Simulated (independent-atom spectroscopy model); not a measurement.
## Ion backscattering of Gd₂InGe₂

Material: Gd₂InGe₂, density 8.375 g/cm³ (from a cell in the Crystallography Open Database). Simulated ion backscattering from a thin film (Rutherford cross sections with L'Ecuyer screening, mean atomic weights, no energy loss or resonances); ideal resolution, and atoms about as light as the ion give no peak.

Conditions: 1 MeV ⁴He ions, scattering angle 150°.

```tsv
energy (keV)	assignment	relative intensity	kinematic factor	cross section (b/sr)
814	Ge	25.3	0.8139	6.00
878	In	29.5	0.8780	14.0
909	Gd	100.0	0.9094	23.7
```

**Question.** How do the shares of the listed intensity compare with the atomic fractions?

**Answer.** Gd: 64.6 % of the intensity, 40.0 % of the atoms; In: 19.1 % of the intensity, 20.0 % of the atoms; Ge: 16.3 % of the intensity, 40.0 % of the atoms. The Rutherford cross section grows roughly as Z².
